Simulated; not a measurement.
# Calculated with an electronic-structure code: ThCl₄, settings compared

Launch command:

```bash
dft run input.yaml --threads 1 --pin off --max-ram 2560MiB --backend cpu --events-out ev --progress --plain --runs-dir out
```

Input:

```yaml
crystal:
  lattice:
    - [-4.246599, 4.246599, 3.764732]
    - [4.246599, -4.246599, 3.764732]
    - [4.246599, 4.246599, -3.764732]
  atoms:
    - { symbol: Th, position: [0.0, 0.0, 0.0] }
    - { symbol: Th, position: [0.75, 0.25, 0.5] }
    - { symbol: Cl, position: [0.195, 0.917, 0.278] }
    - { symbol: Cl, position: [0.667, 0.889, 0.222] }
    - { symbol: Cl, position: [0.639, 0.917, 0.722] }
    - { symbol: Cl, position: [0.667, 0.445, 0.778] }
    - { symbol: Cl, position: [0.555, 0.333, 0.222] }
    - { symbol: Cl, position: [0.083, 0.805, 0.722] }
    - { symbol: Cl, position: [0.111, 0.333, 0.778] }
    - { symbol: Cl, position: [0.083, 0.361, 0.278] }
  symmetry: { tolerance: 0.0003 }
kpoints:
  mp_grid: { grid: [3, 3, 3], shift: [0, 0, 0] }
magnetization:
  spin_polarized: false
scf:
  occupations: { method: fermi_dirac }
hamiltonian:
  pseudopotentials: { kind: paw }
  xc: r2scan
basis:
  ecutwfc: 500
output:
  forces: true
  stress: true
  eigenvalues: true
```

Origin of the cell: a known structure type with other elements, at an estimated volume, so it need not be a known compound.

The smearing width isn't typed, so it takes its default of 0.1 eV.

Output of this run (shortened):

```
Pseudopotentials: kind: paw
Pseudopotential: Th, paw, valence charge 12, recommended cutoff 500 eV (meta_gga), Th.paw
Pseudopotential: Cl, paw, valence charge 7, recommended cutoff 500 eV (meta_gga), Cl.paw
Functional definition: r2SCAN
  exchange = r2scan_x(k0 = k0, k1 = k1, a1 = a1)
  correlation = r2scan_c
Crystal: 10 atoms, lattice volume = 271.567 Å³
Basis set: ecut = 500 eV, 6865 PW (Γ), exchange–correlation on 216×216×216 points (64 copies of the dense FFT grid, shifted against one another)
Bands: 50, of which v1, the nominal top of the filled ones, is band 40 counted from 1 (39 counted from 0)
Symmetry: 16 space group operations
Space group: I41/amd (ITA 141), of the structure as read, at distance tolerance 1.9e-3 Å
[… 7 lines left out …]
Initial density: superposition of atomic densities (neutral atoms: chi_scale 0, normalization atom), corrected by the library's trained network
Functional: x = r2scan, c = r2scan; τ floored in thin density (d = 2e-4 eV/Å³)
SCF iter   1: F=—  HF=-35178.932453 eV  Δρ=6.28e-3  dr2=1.75e-1  dr2_τ=1.09e-1
SCF iter   2: F=—  HF=-35179.076388 eV  Δρ=3.20e-3  dr2=2.19e-2  dr2_τ=2.56e-3  defer=16
SCF iter   3: F=—  HF=-35179.075048 eV  Δρ=9.67e-4  dr2=1.61e-3  dr2_τ=1.28e-4  defer=16
SCF iter   4: F=—  HF=-35179.075768 eV  Δρ=1.72e-4  dr2=7.55e-5  dr2_τ=4.15e-6  defer=16
SCF iter   5: F=—  HF=-35179.075714 eV  Δρ=2.77e-5  dr2=4.13e-6  dr2_τ=1.70e-7  defer=16
SCF iter   6: F=—  HF=-35179.075716 eV  Δρ=8.01e-6  dr2=2.57e-7  dr2_τ=1.33e-8  defer=16
SCF iter   7: F=-35179.075716 eV  HF=-35179.075716 eV  Δρ=2.47e-6  dr2=2.32e-8  dr2_τ=3.95e-9
SCF 1 converged in 7 iterations: F = -35179.075716 eV  dr2 = 2.32e-8
SCF converged after 7 iterations
Free energy (F): -35179.075716 eV
Harris-Foulkes:  -35179.075716 eV  (|F-HF|=4.59e-9)
Internal energy: -35179.075716 eV  (E = F + TS)
E sigma→0 (E₀):  -35179.075716 eV
Fermi energy:    5.924693 eV
--- Per-component energies (eV) ---
  E_band       = -369.508185
  E_kinetic    = 1767.217028
  E_local      = -3470.278406  (includes V_loc(G=0)·N_el)
  E_nonlocal   = 545.010522
  E_hartree    = 1120.993479
  E_xc         = -1588.595917
  E_vxc        = -1481.713074  (∫ρ·V_xc dr)
  E_paw        = -29483.963431  (= ΣΔE_a)
  E_vpaw       = -48.341855  (= ΣTr[D̂ρ^β])
  E_aug_tail   = 0.000297  (compensation charges beyond the density's cutoff)
  E_vtau       = 76.610764  (kinetic-family band-sum trace: ∫τ·v_τ [+ j·A + Jᵃ·Aᵃ] dr)
  E_ewald      = -4068.663633
  E_core_change = -0.795656  (= ΣΔE_core)
  E_smearing   = -0.000000  (= −TS)
  Σ components = -35179.075716   (vs F -35179.075716, Δ=0.00e0)
--- Forces (eV/Å), atoms counted from 1 ---
  atom   1  Th    -0.000000     0.000000     0.000000
  atom   2  Th     0.000000     0.000000    -0.000000
[… 3 lines left out …]
  atom   6  Cl     3.347964    -0.000000    -1.215944
  atom   7  Cl    -0.000000    -3.347964     1.215944
  atom   8  Cl    -3.347964    -0.000000     1.215944
  atom   9  Cl    -0.000000     3.347964     1.215944
  atom  10  Cl     3.347964    -0.000000     1.215944
  max |Σ_I F_I| component: 8.93e-16 eV/Å
--- Stress (GPa, compression-positive) ---
       16.878495       0.000000       0.000000
        0.000000      16.878495      -0.000000
        0.000000      -0.000000       4.701648
  P = ⅓ Tr σ = 12.8195 GPa (128.195 kbar)
```

The same input was run again with these changes:

1. `crystal.symmetry` { tolerance: 0.0003 } → { detect: false }; `scf.occupations.method` fermi_dirac → gaussian; `scf.occupations.width` default → 0.3; `hamiltonian.hubbard` default → { sites: [{ species: Th, l: f, u_eff: 1.0 }], double_counting: fll }
2. `scf.eigensolver.kind` default → davidson
3. `scf.occupations.method` fermi_dirac → methfessel_paxton; `scf.occupations.width` default → 0.15; `basis.ecutrho_ratio` default → 9
4. `kpoints.mp_grid.grid` [3, 3, 3] → [3, 2, 4]; `scf.max_iter` default → 60

| run | end | SCF iterations | P (GPa) | max force component (eV/Å) | moment (μB) | ΔE(σ→0) (meV/atom) |
| --- | --- | --- | --- | --- | --- | --- |
| base | converged | 7 | 12.82 | 3.348 | – | 0 |
| 1 | converged | 8 | 13.30 | 3.444 | – | – |
| 2 | converged | 8 | 12.82 | 3.348 | – | 0.00 |
| 3 | converged | 7 | 12.82 | 3.348 | – | 0.00 |
| 4 | converged | 7 | 12.82 | 3.348 | – | 0.24 |

Energies are compared only where functional, datasets, charge and starting cell are the same.


Caveats of the base run: no spin-orbit coupling, though heavy elements are present.

Run 1: wide smearing.
Run 4: the k mesh keeps only part of the crystal's symmetry.

The base run ran for 19 s on 1 thread of Arm Neoverse V1 (shared host), peak memory 1.2 GiB, from the program's own first density.
